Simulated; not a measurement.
Si$_{2}$BN:
Space group R3m, hexagonal axes (No. 160); a = b = 3.091 Å, c = 16.298 Å, α = β = 90.00°, γ = 120.00°

```json
[
 {"atom": "B", "site": "3a", "symmetry": "3m", "x": "0.0000", "y": "0.0000", "z": "0.9847"},
 {"atom": "N", "site": "3a", "symmetry": "3m", "x": "0.0000", "y": "0.0000", "z": "0.8868"},
 {"atom": "Si", "site": "3a", "symmetry": "3m", "x": "0.0000", "y": "0.0000", "z": "0.5100"},
 {"atom": "Si", "site": "3a", "symmetry": "3m", "x": "0.0000", "y": "0.0000", "z": "0.3685"}
]
```
(The calculation used a cell of 4 atoms; values per cell refer to that cell.)

Relaxed at zero pressure with PBEsol (plane waves, PAW).

Task: The volume is lowered by 6 % and shape and atoms relax at that volume. What pressure results, and how do the axes share the change?

Result: 8.7 GPa; a -3.1 %, b -3.1 %, c 0.2 %; the energy rises by 18 meV/atom.

Task: Give the new structure.

Result: 
Space group R3m, hexagonal axes (No. 160); a = b = 2.9945 Å, c = 16.3265 Å, α = β = 90.00°, γ = 120.00°

```json
[
 {"atom": "B", "site": "3a", "symmetry": "3m", "x": "0.0000", "y": "0.0000", "z": "0.9830"},
 {"atom": "N", "site": "3a", "symmetry": "3m", "x": "0.0000", "y": "0.0000", "z": "0.8876"},
 {"atom": "Si", "site": "3a", "symmetry": "3m", "x": "0.0000", "y": "0.0000", "z": "0.5087"},
 {"atom": "Si", "site": "3a", "symmetry": "3m", "x": "0.0000", "y": "0.0000", "z": "0.3706"}
]
```

The phase is kept; no other phase was compared at this pressure.

The start of the workflow was typed in or built on a structure type; neither database checked (COD, Materials Project) lists it. Its standing as an ambient phase is unchecked. The cell was relaxed with PBEsol under the symmetry of its start; its stability against distortions is not shown here.

Potentials: the earlier of the program's two PAW sets. The files were generated under PBE; for other functionals the program regenerates the frozen cores, and for LDA and PBEsol the local potential too.
